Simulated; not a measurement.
Input:

Input:
```yaml
crystal:
  lattice:
    - [2.938197724, 0.0, 0.0]
    - [0.0, 2.938197724, 0.0]
    - [0.0, 0.0, 2.938197724]
  atoms:
    - { symbol: Ti, position: [0.0, 0.0, 0.0] }
    - { symbol: Fe, position: [0.5, 0.5, 0.5] }
kpoints:
  mp_grid: { grid: [14, 14, 14] }
  band_path:
    path:
      - [[0.0, 0.0, 0.0], [0.0, 0.5, 0.0], [0.5, 0.5, 0.0], [0.0, 0.0, 0.0], [0.5, 0.5, 0.5], [0.0, 0.5, 0.0]]  # Γ-X-M-Γ-R-X
      - [[0.5, 0.5, 0.5], [0.5, 0.5, 0.0]]  # R-M
    npoints: 18
hamiltonian:
  xc: r2scan
  pseudopotentials: { kind: paw }
scf:
  n_extra_bands: 8
  convergence: { dr2_threshold: 0.0000000001 }
  occupations: { method: gaussian, width: 0.1 }
checkpoint: { write: metal.run }
output:
  forces: true
  stress: true
  eigenvalues: true
  cutoff_correction: 700 eV
  dos:
    e_range: [-15.0, 12.0]
    de: 0.05
    nscf_kmesh: { grid: [21, 21, 21] }
    projected: { site_lists: { cell: [Fe, Ti] } }
```

Output (shortened):

```
Pseudopotential: Ti, paw, valence charge 12
Pseudopotential: Fe, paw, valence charge 16
Functional definition: r2SCAN
Crystal: 2 atoms, lattice volume = 25.365 Å³
Basis set: ecut = 500 eV, 619 PW (Γ), exchange–correlation on 96×96×96 points (64 copies of the dense FFT grid, shifted against one another)
Bands: 22, of which v1, the nominal top of the filled ones, is band 14 counted from 1 (13 counted from 0)
Symmetry: 48 space group operations
Space group: Pm-3m (ITA 221), of the structure as read, at distance tolerance 2.9e-5 Å
k-points: 120 of 2744
SCF iter   1: F=—  HF=-6990.673429 eV  |F-HF|=—  |Δ(HF+E_count)|=         —  Δρ=3.18e-2  dr2=3.09e-1  dr2_τ=9.01e-2  ethr=1.77e-3  ⟨swp⟩=4.4  Hψ=10022  notcnv=0  defer=4
preconditioner: auto → none
SCF iter   2: F=—  HF=-6990.787935 eV  |F-HF|=—  |Δ(HF+E_count)|=   1.15e-1  Δρ=5.94e-2  dr2=8.50e-1  dr2_τ=2.45e-2  ethr=1.10e-3  ⟨swp⟩=2.1  Hψ=4300  notcnv=0  defer=262  recentre
SCF iter   3: F=—  HF=-6990.744532 eV  |F-HF|=—  |Δ(HF+E_count)|=   4.34e-2  Δρ=2.41e-2  dr2=1.61e-1  dr2_τ=1.49e-3  ethr=1.10e-3  ⟨swp⟩=2.8  Hψ=3686  notcnv=0  defer=262
SCF iter   4: F=—  HF=-6990.735616 eV  |F-HF|=—  |Δ(HF+E_count)|=   8.92e-3  Δρ=5.03e-3  dr2=1.83e-3  dr2_τ=2.89e-4  ethr=5.75e-4  ⟨swp⟩=2.0  Hψ=3829  notcnv=0  defer=262
SCF iter   5: F=—  HF=-6990.737033 eV  |F-HF|=—  |Δ(HF+E_count)|=   1.42e-3  Δρ=1.80e-3  dr2=8.19e-4  dr2_τ=4.46e-5  ethr=6.54e-6  ⟨swp⟩=2.7  Hψ=4378  notcnv=0  defer=262
SCF iter   6: F=—  HF=-6990.737057 eV  |F-HF|=—  |Δ(HF+E_count)|=   2.36e-5  Δρ=3.89e-4  dr2=8.87e-6  dr2_τ=1.11e-6  ethr=2.93e-6  ⟨swp⟩=2.0  Hψ=2932  notcnv=0  defer=262
SCF iter   7: F=—  HF=-6990.737059 eV  |F-HF|=—  |Δ(HF+E_count)|=   2.03e-6  Δρ=6.11e-5  dr2=7.54e-7  dr2_τ=5.86e-8  ethr=3.17e-8  ⟨swp⟩=2.4  Hψ=3923  notcnv=0  defer=262
SCF iter   8: F=—  HF=-6990.737064 eV  |F-HF|=—  |Δ(HF+E_count)|=   5.14e-6  Δρ=9.78e-5  dr2=2.54e-6  dr2_τ=4.30e-8  ethr=2.69e-9  ⟨swp⟩=2.0  Hψ=3109  notcnv=0  defer=262
SCF iter  10: F=-6990.737064 eV  HF=-6990.737064 eV  |F-HF|=4.27e-11  |Δ(HF+E_count)|=  8.52e-10  Δρ=7.68e-7  dr2=9.84e-11  dr2_τ=9.85e-12  ethr=1.00e-12  ⟨swp⟩=8.1  Hψ=12553  notcnv=0
SCF 1 converged in 10 iterations: F = -6990.737064 eV  dr2 = 9.84e-11
NSCF: frozen V_eff on 110 k-points
NSCF: frozen V_eff on 286 k-points
SCF converged after 10 iterations
Free energy (F): -6990.737064 eV
Harris-Foulkes:  -6990.737064 eV  (|F-HF|=4.27e-11)
Internal energy: -6990.735578 eV  (E = F + TS)
E sigma→0 (E₀):  -6990.736321 eV
Entropy (-TS):   -0.001486 eV (-0.743 meV/atom)
Estimated correction to a cutoff of 700 eV: -0.003821 eV
Fermi energy:    17.714757 eV
--- Per-component energies (eV) ---
  E_band       = -368.185647
  E_kinetic    = 630.650124
  E_local      = -2891.660982  (includes V_loc(G=0)·N_el)
  E_nonlocal   = 221.980071
  E_hartree    = 1225.804276
  E_xc         = -208.875744
  E_vxc        = -305.112684  (∫ρ·V_xc dr)
  E_paw        = -2432.469732  (= ΣΔE_a)
  E_vpaw       = -497.226119  (= ΣTr[D̂ρ^β])
  E_aug_tail   = 0.000332  (compensation charges beyond the density's cutoff)
  E_vtau       = 21.574945  (kinetic-family band-sum trace: ∫τ·v_τ [+ j·A + Jᵃ·Aᵃ] dr)
  E_ewald      = -3535.620991
  E_core_change = -0.542932  (= ΣΔE_core)
  E_smearing   = -0.001486  (= −TS)
  E_closure    =  0.000000  (closes the sum)
  Σ components = -6990.737064   (vs F -6990.737064, Δ=0.00e0)
  [band-id]    e_kinetic+e_local+e_nonlocal+2·e_hartree+e_vxc+e_vpaw+e_augmentation_tail+e_vtau = -368.185760   (vs E_band -368.185647, Δ=-1.13e-4)
--- Forces (eV/Å), atoms counted from 1 ---
  atom   1  Ti     0.00000000     0.00000000     0.00000000
  atom   2  Fe     0.00000000     0.00000000     0.00000000
  max |Σ_I F_I| component: 0.0 eV/Å
--- Stress (GPa, compression-positive) ---
        0.001879       0.000000       0.000000
        0.000000       0.001879       0.000000
        0.000000       0.000000       0.001879
  P = ⅓ Tr σ = 0.0019 GPa (0.019 kbar)
--- Band table (eV; the first three rows and the last of 120) ---
  k-point 0: bands = ["-72.4459", "-41.5267", "-37.1478", "-37.1478", "-37.1478", "-16.5462", "-16.5462", "-16.5462", "9.7114", "13.8544", "13.8544", "16.5076", "16.5076", "16.5076", "19.2807", "19.2807", "21.1099", "21.1099", "21.1099", "27.8889", "27.8889", "27.8889"]
  k-point 1: bands = ["-72.4458", "-41.5252", "-37.1496", "-37.1475", "-37.1475", "-16.5652", "-16.5450", "-16.5450", "9.8234", "13.9094", "13.9105", "16.4979", "16.4979", "16.5304", "19.2107", "19.3061", "20.9463", "20.9463", "21.0806", "27.3768", "28.1613", "28.1613"]
  k-point 2: bands = ["-72.4453", "-41.5212", "-37.1545", "-37.1468", "-37.1468", "-16.6182", "-16.5418", "-16.5418", "10.1530", "14.0638", "14.0722", "16.4724", "16.4724", "16.5956", "19.0054", "19.3709", "20.5320", "20.5320", "20.9969", "26.1927", "28.9025", "28.9025"]
  k-point 119: bands = ["-72.4352", "-41.4114", "-37.1871", "-37.1871", "-37.1871", "-16.8250", "-16.8250", "-16.8250", "15.2767", "15.2767", "15.2767", "15.6535", "15.6535", "15.6535", "18.1104", "18.1104", "21.5532", "21.5532", "26.7575", "27.3133", "27.3133", "27.3133"]
```

Cost: around 25 core-seconds (rough) on shared cores.

The workflow started from a Materials Project entry (that database holds measured and hypothetical structures alike); the Crystallography Open Database files this formula in space group No. 221, but the cells were not matched. Whether it is the stable phase at ambient conditions was not checked. The cell was relaxed with r²SCAN under the symmetry of its start; its stability against distortions is not shown here. No spin polarisation was allowed.

Potentials: the later of the program's two PAW sets.

The program is a plane-wave DFT code.
